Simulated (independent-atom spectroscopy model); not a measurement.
Calculated thin-foil intensities (RBEB ionisation, xraylib yields and rates) for an ideal detector. Only a fixed set of main lines is modelled (Kα, Kβ; from Sc Lℓ, Lη, Lα, Lβ1-4,6,15, Lγ1-3; from Gd Mα and Mβ, which are rough), and Siegbahn partners within 80 eV are merged at their weighted mean. Lines under 0.5 % are left out. Conditions: 200 keV beam, spectrum up to 20 keV.

Question: Every element of the compound shows at least one peak. Which elements are present, and in what ratio?

| energy (keV) | relative intensity |
| --- | --- |
| 3.045 | 3.7 |
| 3.272 | 1.2 |
| 3.443 | 100.0 |
| 3.663 | 42.3 |
| 3.734 | 17.7 |
| 3.792 | 0.76 |
| 3.905 | 11.8 |
| 4.132 | 5.1 |
| 4.376 | 3.5 |
| 5.177 | 4.0 |
| 5.817 | 1.2 |
| 5.843 | 97.7 |
| 6.438 | 6.5 |
| 6.457 | 43.4 |
| 6.571 | 9.4 |
| 6.617 | 0.93 |
| 6.844 | 16.3 |
| 7.484 | 7.5 |
| 7.784 | 3.8 |

In this model the signal per atom, relative to the largest, is 1.00 for the peak at 3.443, 0.977 for the peak at 5.843.

Answer: EuSn. Assignments: 3.045 Sn Lℓ, 3.272 Sn Lη, 3.443 Sn Lα1,2, 3.663 Sn Lβ1, 3.734 Sn Lβ3,4, 3.792 Sn Lβ6, 3.905 Sn Lβ2,15, 4.132 Sn Lγ1, 4.376 Sn Lγ2,3, 5.177 Eu Lℓ, 5.817 Eu Lη, 5.843 Eu Lα1,2, 6.438 Eu Lβ4, 6.457 Eu Lβ1, 6.571 Eu Lβ3, 6.617 Eu Lβ6, 6.844 Eu Lβ2,15, 7.484 Eu Lγ1, 7.784 Eu Lγ2,3. Intensity over signal per atom gives Sn 100.0/1.00 ≈ 100, Eu 97.7/0.977 ≈ 100, in the ratio 1 : 1.
